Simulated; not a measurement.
## Bi₂S₃: ²⁰⁹Bi nuclear quadrupole resonance

Cell: an entry of the Crystallography Open Database (COD; perhaps a calculated or model structure), its atoms then relaxed with PBE in this cell.

Space group Pnma (No. 62); a = 11.3050, b = 3.9810, c = 11.1470 Å.

| site | Wyckoff | site symmetry | x | y | z |
| --- | --- | --- | --- | --- | --- |
| Bi1 | 4c | .m. | 0.5124 | 0.2500 | 0.1753 |
| Bi5 | 4c | .m. | 0.6626 | 0.7500 | 0.4684 |
| S9 | 4c | .m. | 0.6225 | 0.7500 | 0.0560 |
| S13 | 4c | .m. | 0.7163 | 0.2500 | 0.3071 |
| S17 | 4c | .m. | 0.4504 | 0.7500 | 0.3706 |

One atom of each set is listed.

Method: Kohn–Sham DFT, PBE, plane waves and PAW, scalar-relativistic, 420 eV cutoff, Γ-centred 3×7×3 k-points, Fermi–Dirac smearing 0.02 eV.

²⁰⁹Bi: I = 9/2, Q = -516.0 mb (year-2017 value). Static lattice, zero field.

(1) Predict the zero-field ²⁰⁹Bi lines of each site.

Answers

(1) For I = 9/2 and η = 0 the lines are |C_Q|/24 times 1, 2, 3 and 4; η shifts the lowest up most. At large η the states mix, and weaker lines appear at sums of the main ones; lines under 5 % of the strongest are left out.

```json
{"site": "Bi1", "atoms": "4", "V_zz (10²¹ V/m²)": "-7.07", "C_Q (MHz)": "88.2", "η": "1.00", "line frequencies (MHz)": "9.12, 9.16, 13.4, 13.4, 18.3"}
{"site": "Bi5", "atoms": "4", "V_zz (10²¹ V/m²)": "-18.42", "C_Q (MHz)": "230", "η": "0.09", "line frequencies (MHz)": "10.3, 19.0, 28.7, 38.3"}
```

Spin–orbit coupling is left out, which by the program's warning shifts gradients at and beside heavy atoms such as Bi by some per cent, and by up to a factor of two. Newer work puts Q(²⁰⁹Bi) near −420 mb, which would lower these couplings by about a fifth.

The relaxation (5 steps) took 2.8 min of wall time (5.5 min of CPU time) and 1.4 GiB at its peak, on 2 threads of Arm Neoverse V2 (aarch64; 8 cores open to the job, memory cap 5.0 GiB, no GPU), a shared host with a load of 0.5 a core.
